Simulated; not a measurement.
FeS2:
```cif
data_Fe2S4
_chemical_formula_sum 'Fe2 S4'
_space_group_name_H-M_alt 'Pnnm'
_space_group_IT_number 58
_space_group_name_Hall '-P 2 2n'
_cell_length_a 4.43087
_cell_length_b 5.40053
_cell_length_c 3.37926
_cell_angle_alpha 90.000
_cell_angle_beta 90.000
_cell_angle_gamma 90.000
loop_
_atom_site_label
_atom_site_type_symbol
_atom_site_symmetry_multiplicity
_atom_site_Wyckoff_symbol
_atom_site_fract_x
_atom_site_fract_y
_atom_site_fract_z
_atom_site_occupancy
Fe1 Fe 2 a 0.00000 0.00000 0.00000 1
S1 S 4 g 0.20095 0.37783 0.00000 1
```

Relaxed with r²SCAN.

**Question.** Give the optical modes at the zone centre with their infrared activity from DFPT, plane-wave PAW r²SCAN.

**Answer.** Transverse frequencies, without the LO–TO term; a row sums one degenerate level.

| ω (cm⁻¹) | degeneracy | IR ((D/Å)²/amu) | activity | symmetry |
|---|---|---|---|---|
| 212 | 1 | 0.00 | IR-inactive | Au |
| 257 | 1 | 0.02 | IR | B2u |
| 292 | 1 | 2.06 | IR | B3u |
| 327 | 1 | 0.00 | IR-inactive | B3g |
| 330 | 1 | 0.00 | IR-inactive | Ag |
| 331 | 1 | 2.85 | IR | B2u |
| 332 | 1 | 0.00 | IR-inactive | B2g |
| 367 | 1 | 0.00 | IR-inactive | Au |
| 373 | 1 | 0.27 | IR | B3u |
| 383 | 1 | 17.30 | IR | B3u |
| 393 | 1 | 0.00 | IR-inactive | Ag |
| 406 | 1 | 23.83 | IR | B2u |
| 408 | 1 | 11.64 | IR | B1u |
| 410 | 1 | 0.00 | IR-inactive | B1g |
| 458 | 1 | 0.00 | IR-inactive | B1g |

**Question.** How high does the top mode go among those that the LO–TO term moves?

**Answer.** 419 cm⁻¹ for q along x, 456 cm⁻¹ for q along y, 434 cm⁻¹ for q along z.

The cell was relaxed with r²SCAN under the symmetry of its start; of distortions, only those at the zone centre were tested. The workflow began spin-polarised and lost its moments.

Potentials: the later of the program's two PAW sets.
